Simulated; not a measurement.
According to DFT-r²SCAN with PAW potentials, Zr in the bcc (W type) structure (Im-3m) relaxes to a = 3.582 Å.

Electronic character: metallic (no gap). Gap from r²SCAN with spin–orbit coupling: none (metallic).

An equation-of-state fit gives a bulk modulus of 88.4 GPa. The relaxed-ion elastic constants in GPa are C11 = 74.0, C12 = 94.2, C44 = 32.5.

This is a known high-temperature phase of the composition, computed here at zero pressure and temperature. The r²SCAN relaxation kept the symmetry of its start. At this level the phase is mechanically unstable. The run is not spin-polarised. As this level gives no gap, shear constants depend on the k-mesh and smearing (Fermi–Dirac, 0.1 eV here). Spin–orbit coupling is left out wherever it is not named.

Potentials: the earlier of the program's two PAW sets. The files were generated under PBE; for other functionals the program regenerates the frozen cores, and for LDA and PBEsol the local potential too.
